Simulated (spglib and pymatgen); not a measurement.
Simulated powder pattern, Fe Kα, λ = 1.93735 Å (kinematic, ideal powder, no thermal factors, no anomalous dispersion; the 14 strongest lines at most, above 1 %, up to 2θ = 90°):

| 2θ (°) | I/Imax (%) |
|---|---|
| 27.63 | 20 |
| 28.15 | 9.5 |
| 39.38 | 26 |
| 39.56 | 25 |
| 39.85 | 100 |
| 49.10 | 19 |
| 49.25 | 19 |
| 57.04 | 34 |
| 58.20 | 16 |
| 71.72 | 19 |
| 71.96 | 19 |
| 72.55 | 9.2 |
| 72.67 | 9.1 |
| 85.93 | 21 |

Task: Which structure gives this pattern?
(A) BaTiO3, R3m, hexagonal axes (No. 160), a = b = 5.6965 Å, c = 7.0067 Å, α = β = 90.00°, γ = 120.00°
(B) BaTiO3, P4mm (No. 99), a = b = 3.9904 Å, c = 4.1027 Å, α = β = γ = 90.00°
(C) BaTiO3, Pm-3m (No. 221), a = b = c = 4.0077 Å, α = β = γ = 90.00°
(D) BaTiO3, Amm2 (No. 38), a = 3.9833 Å, b = 5.7252 Å, c = 5.7507 Å, α = β = γ = 90.00°

Result: D, BaTiO3, Amm2 (No. 38), a = 3.9833 Å, b = 5.7252 Å, c = 5.7507 Å, α = β = γ = 90.00°

Other candidates: BaTiO3, DFT-relaxed, Materials Project mp-2998; BaTiO3, DFT-relaxed, Materials Project mp-5020; BaTiO3, DFT-relaxed, Materials Project mp-5986.

Structure: Materials Project mp-5777, relaxed with DFT. Worked out with spglib and pymatgen to 0.01 Å.
